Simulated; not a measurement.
LiNbO3:
```
LiNbO3
1.0
    2.56673     1.48190     4.61349
   -2.56673     1.48190     4.61349
    0.00000    -2.96380     4.61349
Li Nb O
2 2 6
Cartesian
  0.00000   0.00000   9.95689
  0.00000   0.00000   3.03666
  0.00000   0.00000   0.00947
  0.00000   0.00000   6.92971
 -0.63473   1.44082   8.36339
  1.56515  -0.17072   8.36339
 -0.93042  -1.27010   8.36339
 -1.63631   0.21180   6.05664
  0.63473  -1.52298   6.05664
  1.00158   1.31118   6.05664
```

Relaxed with HSE06. Special points in fractions of this cell's reciprocal vectors: Γ (0.000, 0.000, 0.000); T (0.500, 0.500, 0.500); H2 (0.765, 0.235, 0.500); H0 (0.500, -0.235, 0.235); L (0.500, 0.000, 0.000); S0 (0.368, -0.368, 0.000); S2 (0.632, 0.000, 0.368); F (0.500, 0.000, 0.500).

List the band energies nearest the valence-band maximum at these points for HSE06 (plane waves, PAW).

In eV from the valence-band maximum; about four levels below and three above (degenerate sets whole), none deeper than 8.9 eV; points with the same levels are listed once.

```csv
k,below,above
Γ,-0.76 -0.56 -0.01 -0.01,5.16 5.16 5.67
T,-0.35 -0.35 -0.35 -0.35,6.33 6.33 6.55 6.55 6.55 6.55
H2,-0.63 -0.63 -0.29 -0.29,5.50 5.50 6.44 6.44
L,-0.33 -0.33 -0.25 -0.25,5.49 5.49 6.40 6.40
S0,-0.78 -0.54 -0.42 -0.12,5.13 5.69 6.36
F,-0.77 -0.71 -0.54 -0.22,5.25 5.76 6.27
```

Space group R3c. The cell was relaxed with HSE06 under the symmetry of its start. No spin polarisation was allowed. The hybrid was solved on a coarse mesh, the path and, where they were found, the r²SCAN edge points; its band edges are the extreme levels among these. Scalar-relativistic: spin–orbit coupling is off unless named, which matters more the heavier the elements.

Potentials: the later of the program's two PAW sets.
